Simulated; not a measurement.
Clean, relaxed (010) surface of TiAl2, space group Cmmm (No. 65) (top face towards +c; atoms held fixed, by place in the list: 1, 2, 3, 4):

```
CELL_PARAMETERS angstrom
3.93327 0.00000 0.00000
0.00000 4.00775 0.00000
0.00000 0.00000 25.35836
ATOMIC_POSITIONS crystal
Ti 0.50000 0.00000 0.33520
Al 0.00000 0.50000 0.34329
Al 0.50000 0.50000 0.41716
Ti 0.00000 0.00000 0.42525
Al 0.50000 0.00000 0.50130
Al 0.00000 0.50000 0.50115
Ti 0.00000 0.00000 0.57751
Al 0.50000 0.50000 0.58541
Al 0.00000 0.50000 0.66061
Ti 0.50000 0.00000 0.66128
```

All numbers below come from an electronic-structure code, DFT PBE, scalar-relativistic, plane waves, PAW. Settings: cutoff 420 eV, Γ-centred mesh 7×7×1 on the computed 10-atom cell, Gaussian smearing of 0.10 eV; no spin polarisation. The cell repeats along c with a dipole correction in the vacuum.

The adsorption energy is E(slab + adsorbate) − E(slab) − E(free adsorbate, spin-polarised where open-shell). With the adsorbate the cell is lengthened along c to keep the vacuum.

(1) B (atom) is put at the bridge (Ti-Al) at (0.25, 0.75) site, one adsorbate per 15.8 Å². What structure does it relax to?

Each end is the local minimum or symmetric point that its start leads to.

The adsorbed runs have no spin polarisation, so weakly bound open-shell ends lie too high.

## Answers

(1) E_ads = -5.71 eV. Contacts: B–Al 2.07 Å, B–Ti 2.10 Å, B–Ti 2.89 Å.

```
CELL_PARAMETERS angstrom
3.93327 0.00000 0.00000
0.00000 4.00775 0.00000
0.00000 0.00000 27.35836
ATOMIC_POSITIONS crystal
Ti 0.50000 0.00000 0.31069
Al 0.00000 0.50000 0.31819
Al 0.50000 0.50000 0.38666
Ti 0.00000 0.00000 0.39416
Al 0.49933 0.00115 0.46431
Al 0.99949 0.50101 0.46450
Ti 0.99879 0.00206 0.53399
Al 0.49923 0.50235 0.54217
Al 0.99904 0.50317 0.62006
Ti 0.49900 0.00350 0.61231
B 0.99907 0.00323 0.63958
```

Wall times, where recorded: PBE relaxation (4 runs, 10 to 11 atoms), 21 to 91 s each on 2 to 4 threads; PBE single point, 2.4 min on 4 threads; PBE cell relaxation (6 atoms), 4.3 min on one thread. They ran on various AMD EPYC, Arm Neoverse and Intel Xeon processors (where recorded). Launch command of the longest: `dft run input.yaml --threads 1 --pin off --max-ram 2560MiB --backend cpu --events-out ev --progress --plain --runs-dir out`. Each time covers all that its run computed. Some hosts were shared with other jobs. The program was a development build.
